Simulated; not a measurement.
Input:

Input:
```yaml
crystal:
  lattice:
    - [-2.0247047052, 2.0247047052, 2.0247047052]
    - [2.0247047052, -2.0247047052, 2.0247047052]
    - [2.0247047052, 2.0247047052, -2.0247047052]
  atoms:
    - { symbol: Na, position: [0.0, 0.0, 0.0] }
kpoints:
  mp_grid: { grid: [14, 14, 14] }
basis: { xc_grid: 2 }
hamiltonian:
  xc: lda
  pseudopotentials: { paw: { folder: ./paw }, kind: paw }
scf:
  occupations: { method: gaussian, width: 0.1 }
relax:
  f_tol: 0.002
  max_steps: 60
  cell: { stress_tol: 0.008 }
output: { eigenvalues: true }
```

Output (shortened):

```
Pseudopotential: Na, paw, valence charge 9
Functional definition: SPW92
Crystal: 1 atoms, lattice volume = 33.201 Å³
Basis set: ecut = 420 eV, 627 PW (Γ), exchange–correlation on 48×48×48 points (8 copies of the dense FFT grid, shifted against one another)
Bands: 9, of which v1, the nominal top of the filled ones, is band 5 counted from 1 (4 counted from 0)
Symmetry: 48 space group operations
Space group: Im-3m (ITA 229), of the structure as read, at distance tolerance 3.2e-5 Å
k-points: 104 of 2744
SCF iter   1: F=—  HF=-1466.622730 eV  |F-HF|=—  |Δ(HF+E_count)|=         —  Δρ=9.63e-3  dr2=2.47e-2  ethr=3.10e-3  ⟨swp⟩=5.6  Hψ=6168  notcnv=0
preconditioner: auto → Kerker (q_TF=auto, 2.195 Å⁻¹)
SCF iter   2: F=—  HF=-1466.611630 eV  |F-HF|=—  |Δ(HF+E_count)|=   1.11e-2  Δρ=3.60e-3  dr2=6.91e-3  ethr=2.74e-4  ⟨swp⟩=2.9  Hψ=2363  notcnv=0  defer=7
SCF iter   3: F=—  HF=-1466.609410 eV  |F-HF|=—  |Δ(HF+E_count)|=   2.22e-3  Δρ=1.62e-3  dr2=1.50e-3  ethr=7.68e-5  ⟨swp⟩=2.0  Hψ=1203  notcnv=0  defer=10
SCF iter   4: F=—  HF=-1466.609029 eV  |F-HF|=—  |Δ(HF+E_count)|=   3.80e-4  Δρ=1.81e-4  dr2=9.14e-6  ethr=1.67e-5  ⟨swp⟩=1.0  Hψ=910  notcnv=0  defer=10
SCF iter   5: F=—  HF=-1466.609040 eV  |F-HF|=—  |Δ(HF+E_count)|=   1.02e-5  Δρ=3.62e-5  dr2=3.31e-7  ethr=1.02e-7  ⟨swp⟩=2.5  Hψ=1342  notcnv=0  defer=10
SCF iter   6: F=-1466.609040 eV  HF=-1466.609040 eV  |F-HF|=1.99e-8  |Δ(HF+E_count)|=   2.09e-7  Δρ=8.06e-6  dr2=1.36e-8  ethr=1.11e-9  ⟨swp⟩=7.4  Hψ=4939  notcnv=0
SCF 1 converged in 6 iterations: F = -1466.609040 eV  dr2 = 1.36e-8
relax step   1: F+E_penalty+E_count = -1466.60903975 eV  Δ(F+E_penalty+E_count) = +0.000e0 eV  max|allowed force component| = 0.000e0 eV/Å  Δτ_max = 0.0000 Å  P = +0.025 GPa  Ω = 33.201 Å³  (6 SCF iters, dr2 threshold 1.00e-7 eV, accepted)
Crystal: 1 atoms, lattice volume = 33.220 Å³
iter 1 solved again at ethr=3.56e-10 eV; its pass at ethr=3.10e-3 eV (dr2=3.21e-8 eV) is discarded
SCF iter   1: F=—  HF=-1466.609042 eV  |F-HF|=—  |Δ(HF+E_count)|=         —  Δρ=8.60e-6  dr2=2.18e-8  ethr=3.56e-10  ⟨swp⟩=2.8  Hψ=9040  notcnv=0
preconditioner: auto → Kerker (q_TF=auto, 2.195 Å⁻¹)
SCF iter   2: F=—  HF=-1466.609042 eV  |F-HF|=—  |Δ(HF+E_count)|=   8.94e-9  Δρ=5.83e-6  dr2=9.48e-9  ethr=2.42e-10  ⟨swp⟩=1.0  Hψ=939  notcnv=0
SCF iter   3: F=-1466.609042 eV  HF=-1466.609042 eV  |F-HF|=2.71e-11  |Δ(HF+E_count)|=   7.78e-9  Δρ=8.39e-7  dr2=1.12e-10  ethr=1.76e-11  ⟨swp⟩=3.0  Hψ=3247  notcnv=0
SCF 2 converged in 3 iterations: F = -1466.609042 eV  dr2 = 1.12e-10
relax step   2: F+E_penalty+E_count = -1466.60904234 eV  Δ(F+E_penalty+E_count) = -2.592e-6 eV  max|allowed force component| = 0.000e0 eV/Å  Δτ_max = 0.0000 Å  P = +0.020 GPa  Ω = 33.220 Å³  energy of the carried Pulay correction = -1.169e-7 eV  (3 SCF iters, …
Crystal: 1 atoms, lattice volume = 33.292 Å³
iter 1 solved again at ethr=4.22e-9 eV; its pass at ethr=3.10e-3 eV (dr2=3.80e-7 eV) is discarded
SCF iter   1: F=—  HF=-1466.609046 eV  |F-HF|=—  |Δ(HF+E_count)|=         —  Δρ=1.91e-5  dr2=1.49e-7  ethr=4.22e-9  ⟨swp⟩=3.0  Hψ=9125  notcnv=0
preconditioner: auto → Kerker (q_TF=auto, 2.194 Å⁻¹)
SCF iter   2: F=—  HF=-1466.609046 eV  |F-HF|=—  |Δ(HF+E_count)|=   5.15e-8  Δρ=1.01e-5  dr2=5.37e-8  ethr=1.65e-9  ⟨swp⟩=2.0  Hψ=1288  notcnv=0
SCF iter   3: F=—  HF=-1466.609046 eV  |F-HF|=—  |Δ(HF+E_count)|=   2.12e-8  Δρ=3.47e-6  dr2=7.38e-9  ethr=5.97e-10  ⟨swp⟩=1.1  Hψ=965  notcnv=0
SCF iter   4: F=-1466.609046 eV  HF=-1466.609046 eV  |F-HF|=1.14e-10  |Δ(HF+E_count)|=   2.48e-9  Δρ=7.64e-7  dr2=1.49e-10  ethr=1.09e-11  ⟨swp⟩=2.9  Hψ=3371  notcnv=0
SCF 3 converged in 4 iterations: F = -1466.609046 eV  dr2 = 1.49e-10
relax step   3: F+E_penalty+E_count = -1466.60904635 eV  Δ(F+E_penalty+E_count) = -4.009e-6 eV  max|allowed force component| = 0.000e0 eV/Å  Δτ_max = 0.0000 Å  P = +0.000 GPa  Ω = 33.292 Å³  energy of the carried Pulay correction = -5.522e-7 eV  (4 SCF iters, …
Crystal: 1 atoms, lattice volume = 33.292 Å³
iter 1 solved again at ethr=4.29e-8 eV; its pass at ethr=3.10e-3 eV (dr2=3.86e-6 eV) is discarded
SCF iter   1: F=—  HF=-1466.609047 eV  |F-HF|=—  |Δ(HF+E_count)|=         —  Δρ=1.04e-6  dr2=1.86e-10  ethr=4.29e-8  ⟨swp⟩=3.8  Hψ=9352  notcnv=0
preconditioner: auto → Kerker (q_TF=auto, 2.194 Å⁻¹)
SCF iter   2: F=—  HF=-1466.609047 eV  |F-HF|=—  |Δ(HF+E_count)|=   2.14e-9  Δρ=5.25e-7  dr2=7.21e-11  ethr=2.07e-12  ⟨swp⟩=2.2  Hψ=1428  notcnv=0
SCF iter   3: F=—  HF=-1466.609047 eV  |F-HF|=—  |Δ(HF+E_count)|=  4.82e-11  Δρ=1.47e-7  dr2=9.00e-12  ethr=8.01e-13 (applied; sched 1.00e-12)  ⟨swp⟩=1.5  Hψ=985  notcnv=0
SCF iter   4: F=-1466.609047 eV  HF=-1466.609047 eV  |F-HF|=2.27e-13  |Δ(HF+E_count)|=  3.87e-12  Δρ=2.60e-8  dr2=1.96e-13  ethr=1.00e-12  ⟨swp⟩=3.1  Hψ=3436  notcnv=0
SCF 4 converged in 4 iterations: F = -1466.609047 eV  dr2 = 1.96e-13
relax step   4: F+E_penalty+E_count = -1466.60904697 eV  Δ(F+E_penalty+E_count) = -6.185e-7 eV  max|allowed force component| = 0.000e0 eV/Å  Δτ_max = 0.0000 Å  P =  0.000 GPa  Ω = 33.292 Å³  stress off target by 2.21e-5 GPa  SCF on the basis re-selected at …
basis re-selected at this cell: Δ(F+E_penalty+E_count) = -6.185e-7 eV, ΔP =  0.000 GPa vs the last step
SCF converged after 4 iterations
Stability not checked: this state was not tested for a lower state beside it, because too few of the mixer's solves of this state at the end of the SCF gave a …
Free energy (F): -1466.609047 eV
Harris-Foulkes:  -1466.609047 eV  (|F-HF|=2.27e-13)
Internal energy: -1466.606122 eV  (E = F + TS)
E sigma→0 (E₀):  -1466.607585 eV
Entropy (-TS):   -0.002925 eV (-2.925 meV/atom)
Fermi energy:    1.943691 eV
--- Per-component energies (eV) ---
  E_band       = -237.894409
  E_kinetic    = 113.087310
  E_local      = -1565.232827  (includes V_loc(G=0)·N_el)
  E_nonlocal   = 278.929903
  E_hartree    = 540.437517
  E_xc         = -35.501642
  E_vxc        = -46.199631  (∫ρ·V_xc dr)
  E_paw        = -274.832981  (= ΣΔE_a)
  E_vpaw       = -99.354197  (= ΣTr[D̂ρ^β])
  E_aug_tail   = 0.000015  (compensation charges beyond the density's cutoff)
  E_ewald      = -523.634307
  E_core_change = 0.140890  (= ΣΔE_core)
  E_smearing   = -0.002925  (= −TS)
  E_closure    = 0.000000  (closes the sum)
  Σ components = -1466.609047   (vs F -1466.609047, Δ=0.00e0)
  [band-id]    e_kinetic+e_local+e_nonlocal+2·e_hartree+e_vxc+e_vpaw+e_augmentation_tail = -237.894393   (vs E_band -237.894409, Δ=1.67e-5)
--- Forces (eV/Å), atoms counted from 1 ---
  atom   1  Na     0.00000000     0.00000000     0.00000000
  max |Σ_I F_I| component: 0.0 eV/Å
--- Stress (GPa, compression-positive) ---
       -0.000022       0.000000       0.000000
        0.000000      -0.000022       0.000000
        0.000000       0.000000      -0.000022
  P = ⅓ Tr σ =  0.0000 GPa ( 0.000 kbar)
--- Band table (eV; the first three rows and the last of 104) ---
  k-point 0: bands = ["-50.4321", "-22.9164", "-22.9164", "-22.9164", "-1.5414", "14.3102", "14.3102", "14.3102", "15.4850"]
  k-point 1: bands = ["-50.4319", "-22.9191", "-22.9173", "-22.9164", "-1.4446", "13.1328", "13.7351", "13.9835", "14.7554"]
  k-point 2: bands = ["-50.4314", "-22.9265", "-22.9198", "-22.9164", "-1.1553", "11.1723", "12.8486", "13.3843", "13.8888"]
  k-point 103: bands = ["-50.4256", "-22.9543", "-22.9543", "-22.9543", "6.7289", "6.7289", "7.1997", "7.1997", "7.1997"]
--- Relaxed structure (3 steps of the walk, 3 accepted, 1 SCFs on fresh bases) ---
  F+E_penalty+E_count = -1466.60904697 eV   max|allowed force component| = 0.000e0 eV/Å   (the final SCF, on the basis selected at the relaxed cell)
  cell:  # Å, volume = 33.2917 Å³
    - [-2.0265561913832055, 2.0265561913832055, 2.0265561913832055]
    - [2.0265561913832055, -2.0265561913832055, 2.0265561913832055]
    - [2.0265561913832055, 2.0265561913832055, -2.0265561913832055]
  atoms:
    - { symbol: Na, position: [0.0, 0.0, 0.0] }
```

Cost: around 11 core-seconds (rough) on shared cores.

Symmetry was held in the LDA relaxation.

Potentials: the earlier of the program's two PAW sets. The files were generated under PBE; for other functionals the program regenerates the frozen cores, and for LDA and PBEsol the local potential too.

The program is a plane-wave DFT code.
